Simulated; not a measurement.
TaC (rock salt)

```
CELL_PARAMETERS angstrom
      0.00000     2.23115     2.23115
      2.23115     0.00000     2.23115
      2.23115     2.23115     0.00000
ATOMIC_POSITIONS crystal
  C  0.00000 0.00000 0.00000
  Ta 0.50000 0.50000 0.50000
```

The slice is a {111} plane (indices of the conventional cell) through the point (0.500, 0.500, 0.500) (fractional), spanned by u = [100] and v = [-1 2 0] in vectors of this cell: u (3.16 Å) and v (5.47 Å, at 90° to u). It covers one period; positions are fractions (u, v).

Computed with r2SCAN (plane waves to 500 eV, PAW, scalar-relativistic). k mesh 18×18×18. These are valence fields of a PAW run, semicore shells included where kept as valence: close to a nucleus they are smooth pseudo fields. Spin-orbit coupling is left out, though Ta is heavy. TaC is run without spin polarisation. TaC was relaxed with its symmetry unable to fall.

### Question
Sketch the electron localisation function (ELF) on this plane as a map.

### Answer
```tsv
v \ u	0.00	0.14	0.29	0.43	0.57	0.71	0.86
0.88	0.72	0.55	0.14	0.34	0.34	0.14	0.55
0.75	0.24	0.26	0.27	0.24	0.24	0.27	0.26
0.62	0.40	0.20	0.27	0.69	0.69	0.27	0.20
0.50	0.28	0.13	0.72	x	x	0.72	0.13
0.38	0.40	0.20	0.27	0.69	0.69	0.27	0.20
0.25	0.24	0.26	0.27	0.24	0.24	0.27	0.26
0.12	0.72	0.55	0.14	0.34	0.34	0.14	0.55
0.00	x	0.65	0.38	0.20	0.20	0.38	0.65
```

Values: electron localisation function (ELF). Points within 0.4 Å of a nucleus are blanked (x), as the pseudised field means little there.
